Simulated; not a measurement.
Input for the program (plane-wave DFT, PAW):

```yaml
crystal:
  lattice:
    - [3.06269187, 0.01299711, 0.015735]
    - [0.01299711, 3.06879705, 0.00695487]
    - [0.02085, 0.0092157, 4.0483611]
  atoms:
    - { symbol: Zr, position: [0.4556275818, 0.4827295837, 0.5016211031] }
    - { symbol: Hg, position: [0.0443724182, 0.0172704163, -0.0016211031] }
basis:
  ecutwfc: 420
kpoints:
  mp_grid: { grid: [12, 12, 10] }
hamiltonian:
  xc: pbe
scf:
  occupations: { method: gaussian, width: 0.1 }
output:
  forces: true
  stress: true
  eigenvalues: true
```

Run as
```bash
dft run input.yaml --threads 1 --pin off --max-ram 1331MiB --backend cpu --events-out ev --progress --plain --runs-dir out
```

Method: DFT PBE, scalar-relativistic, plane waves, PAW.

From the run's log, abridged:

```
Pseudopotentials: kind: paw
Pseudopotential: Zr, paw, valence charge 12, recommended cutoff 420 eV (normal)
Pseudopotential: Hg, paw, valence charge 20, recommended cutoff 420 eV (normal)
Functional definition: PBE
Crystal: 2 atoms, lattice volume = 38.048 Å³
Basis set: ecut = 420 eV, 749 PW (Γ), exchange–correlation on 48×48×60 points (8 copies of the dense FFT grid, shifted against one another)
Bands: 20, of which v1, the nominal top of the filled ones, is band 16 counted from 1 (15 counted from 0)
Symmetry: 1 space group operations
Space group: P1 (ITA 1), of the structure as read, at distance tolerance 3.4e-5 Å
k-points: 724 of 1440 (time reversal used)
Initial density: superposition of atomic densities (neutral atoms: chi_scale 0, normalization atom), corrected by the library's trained network
Initial wavefunctions: pseudopotential atomic-orbital guess
Functional: x = pbe(κ = 0.804, μ = 0.21951497), c = pbe(β = 0.06672455)
SCF iter   1: F=—  HF=-17997.237492 eV  |F-HF|=—  |Δ(HF+E_count)|=         —  Δρ=3.64e-3  dr2=2.63e-3  ethr=1.77e-3  ⟨swp⟩=4.0  Hψ=55333  notcnv=0
SCF iter   2: F=—  HF=-17997.238404 eV  |F-HF|=—  |Δ(HF+E_count)|=   9.12e-4  Δρ=2.17e-3  dr2=1.05e-3  ethr=8.23e-6  ⟨swp⟩=2.2  Hψ=23181  notcnv=0
SCF iter   3: F=—  HF=-17997.238383 eV  |F-HF|=—  |Δ(HF+E_count)|=   2.10e-5  Δρ=2.46e-4  dr2=1.45e-5  ethr=3.29e-6  ⟨swp⟩=2.1  Hψ=16603  notcnv=0
SCF iter   4: F=—  HF=-17997.238385 eV  |F-HF|=—  |Δ(HF+E_count)|=   1.61e-6  Δρ=7.62e-5  dr2=1.78e-6  ethr=4.53e-8  ⟨swp⟩=2.6  Hψ=25016  notcnv=0
SCF iter   5: F=-17997.238385 eV  HF=-17997.238385 eV  |F-HF|=7.44e-9  |Δ(HF+E_count)|=   1.92e-7  Δρ=1.50e-5  dr2=7.98e-8  ethr=5.56e-9  ⟨swp⟩=2.6  Hψ=21492  notcnv=0
SCF iter   6: F=-17997.238385 eV  HF=-17997.238385 eV  |F-HF|=2.06e-9  |Δ(HF+E_count)|=   6.46e-9  Δρ=3.81e-6  dr2=6.51e-9  ethr=2.49e-10  ⟨swp⟩=2.3  Hψ=51250  notcnv=0
SCF 1 converged in 6 iterations: F = -17997.238385 eV  dr2 = 6.51e-9
SCF converged after 6 iterations
Free energy (F): -17997.238385 eV
Harris-Foulkes:  -17997.238385 eV  (|F-HF|=2.06e-9)
Internal energy: -17997.229614 eV  (E = F + TS)
E sigma→0 (E₀):  -17997.233999 eV
Entropy (-TS):   -0.008771 eV (-4.385 meV/atom)
Fermi energy:    18.688495 eV
--- Per-component energies (eV) ---
  E_band       = -369.820898
  E_kinetic    = 944.149966
  E_local      = -2914.415865  (includes V_loc(G=0)·N_el)
  E_nonlocal   = 149.058045
  E_hartree    = 1214.692273
  E_xc         = -386.477623
  E_vxc        = -459.304732  (∫ρ·V_xc dr)
  E_paw        = -12896.527236  (= ΣΔE_a)
  E_vpaw       = -518.692026  (= ΣTr[D̂ρ^β])
  E_aug_tail   = 0.000941  (compensation charges beyond the density's cutoff)
  E_ewald      = -4107.710115
  E_smearing   = -0.008771  (= −TS)
--- Forces (eV/Å), atoms counted from 1 ---
  atom   1  Zr     1.28281764     0.53026162    -0.21331909
  atom   2  Hg    -1.28282916    -0.53026721     0.21333535
--- Stress (GPa, compression-positive) ---
       17.154533       0.857097      -1.441073
        0.857097      18.534564      -0.743511
       -1.441073      -0.743511      23.669093
  P = ⅓ Tr σ = 19.7861 GPa (197.861 kbar)
--- Band table (eV; the first three rows and the last of 724) ---
  k-point 0: bands = ["-97.0027", "-45.4397", "-45.4043", "-45.3880", "-30.0147", "-8.2209", "-7.6750", "-7.6506", "9.2719", "9.9210", "10.3100", "11.1965", "11.3113", "11.7931", "17.6399", "18.1542", "20.6075", "22.1768", "22.4167", "23.3681"]
  k-point 1: bands = ["-97.0027", "-45.4398", "-45.4043", "-45.3880", "-30.0142", "-8.2303", "-7.6753", "-7.6505", "9.3611", "9.9277", "10.3853", "11.2101", "11.3144", "11.7935", "17.6007", "17.8685", "20.4891", "22.0359", "22.1751", "23.3685"]
  k-point 2: bands = ["-97.0027", "-45.4401", "-45.4043", "-45.3880", "-30.0130", "-8.2548", "-7.6762", "-7.6502", "9.5837", "9.9447", "10.6377", "11.2459", "11.3206", "11.7940", "16.9814", "17.5929", "20.3015", "21.6358", "21.7317", "23.3621"]
  k-point 723: bands = ["-97.0009", "-45.4413", "-45.4317", "-45.4207", "-29.8523", "-8.3570", "-8.3322", "-8.0994", "10.2624", "10.6564", "10.7081", "11.5271", "12.4741", "15.6877", "16.1873", "16.3382", "19.0739", "21.8577", "25.0430", "25.2609"]
```

The run converged.

Spin–orbit coupling is left out, which can shift energies with elements as heavy as these.

Time and hardware: the PBE single point behind this (2 atoms in its input) took 75 s of wall time on one thread (processor not recorded). The program was a development build.
